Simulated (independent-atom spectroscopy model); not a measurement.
**LuBe₁₃: ion backscattering**

Material: LuBe₁₃, density 3.746 g/cm³ (from a DFT-relaxed cell). Calculated for a thin film: kinematic factor at the mean atomic weight, Rutherford cross section in the laboratory frame with L'Ecuyer screening, area = atoms × cross section. Energy loss, isotope splitting and nuclear resonances are left out, resolution is ideal, and atoms about as light as the ion give no peak.

Conditions: 1 MeV ⁴He ions, scattering angle 120°.

```
energy (keV)  assignment  relative intensity  kinematic factor  cross section (b/sr)
         236          Be                 3.3            0.2356                 0.114
         934          Lu               100.0            0.9337                  45.1
```
